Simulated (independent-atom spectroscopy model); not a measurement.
Simulated ion backscattering from a thin film (Rutherford cross sections with L'Ecuyer screening, mean atomic weights, no energy loss or resonances); ideal resolution, and atoms about as light as the ion give no peak. Conditions: 2 MeV ⁴He ions, scattering angle 120°.

Problem. Which composition gives this spectrum?

```
energy (keV)  relative intensity
        1277                 2.6
        1858               100.0
```

In this model the signal per atom, relative to the largest, is 0.0383 for the peak at 1277, 1.00 for the peak at 1858.

A. DyAl₃
B. DyAl
C. Dy₃Al
D. Dy₃Al₂

Solution. D. Assignments: 1277 Al, 1858 Dy. Intensity over signal per atom gives Al 2.6/0.0383 ≈ 67, Dy 100.0/1.00 ≈ 100, in the ratio 2 : 3.
